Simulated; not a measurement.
CoO: computed property card

CoO:
```xyz
4
Lattice="2.9221 0.0000 0.0000 -1.4611 2.5306 0.0000 0.0000 0.0000 5.1064" Properties=species:S:1:pos:R:3 pbc="T T T"
Co     0.0000     0.0000     0.0000
Co     0.0000     0.0000     2.5532
O      0.0000     1.6871     1.2766
O      1.4611     0.8435     3.8298
```
The run is spin-polarised; directions of the spins, atom by atom: ↑ ↓ 0 0.

Space group P6_3/mmc (No. 194), NiAs type; conventional cell a = 2.922 Å, b = 2.922 Å, c = 5.106 Å, α = 90.00°, β = 90.00°, γ = 120.00°.

Method: plane-wave PAW r²SCAN. Geometry: relaxed at this level of theory. Other levels are named where they apply.

**Cell and energy**

```json
{
 "volume_per_atom": "9.44 Å³",
 "density": "6.59 g/cm³",
 "Formation energy from the elements (no fitted shifts)": "-0.98 eV/atom"
}
```

**Electronic structure**

```json
{
 "band_gap": "0.31 eV (indirect)",
 "valence_band_maximum": "at M",
 "conduction_band_minimum": "at A",
 "smallest_direct_gap_on_the_standard_path": "1.05 eV",
 "electron_effective_mass": "1.1, 1.3, 1.3 mₑ (principal values)"
}
```

**Magnetism**

```json
{
 "magnetic_order": "antiferromagnetic",
 "net_moment": "0.00 μB per atom"
}
```

**Mechanics**

```json
{
  "Bulk modulus (Birch–Murnaghan fit)": "193 GPa",
  "Pressure derivative B′": "4.3"
}
```

**Charges**

```json
{
  "bader_charges": "Co +1.28, O -1.28 e"
}
```

The start of the workflow was typed in or built on a structure type; neither database checked (COD, Materials Project) lists it. It is not the phase usual at ambient conditions (space group No. 225). The r²SCAN relaxation kept the symmetry of its start, as lowered by the spin order; its stability against distortions is not shown here. Magnetic state: antiferromagnetic, chosen from 5 collinear starts compared on coarse meshes (ties went to the first, and starts can fall back to one state), not a proven ground state. Other orbital occupations within this spin state were not tried. No Hubbard U is applied. Point labels and valley counts follow the cell and symmetry of the run, lower than the named group. The references are the lowest solids computed at this level, not always the standard phases (solids in place of the gases).

Potentials: the earlier of the program's two PAW sets.
